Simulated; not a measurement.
Ta$_{2}$H$_{2}$NO$_{2}$ as a free-standing sheet: computed properties

Ta2H2NO2:
```xyz
7
Lattice="2.8946 0.0000 0.0000 -1.4473 2.5068 0.0000 0.0000 0.0000 42.0000" Properties=species:S:1:pos:R:3 pbc="T T F"
H      0.0000     1.6712    17.1426
O      0.0000     1.6712    18.1170
Ta     1.4473     0.8356    19.5676
N      0.0000     0.0000    21.0000
Ta     0.0000     1.6712    22.4324
O      1.4473     0.8356    23.8830
H      1.4473     0.8356    24.8574
```
The layer is periodic in x and y and isolated along z.

Method: r²SCAN+D4 in a plane-wave PAW code. Lattice and atoms are relaxed at this level; other levels are named.

### Structure

```json
{
 "In-plane lattice": "a = 2.895 Å",
 "distance_between_the_outermost_nuclei": "7.71 Å"
}
```

### Electronic structure

```json
{
 "electronic_character": "metallic",
 "work_function": "2.41 eV",
 "Gap with spin–orbit coupling": "none"
}
```

### Charges

```json
{
  "bader_charges": "H +0.50, O -1.31, Ta +1.70, N -1.77 e"
}
```

Space group P-3m1 (M2XT2 MXene (fcc sites)-type). The layer was typed in or built on a layer type; whether it exists free-standing was not checked. Symmetry was held in the r²SCAN+D4 relaxation; whether a distortion lowers the energy is not shown. The workflow began spin-polarised and lost its moments. Spin–orbit coupling is left out wherever it is not named.

Potentials: the later of the program's two PAW sets.
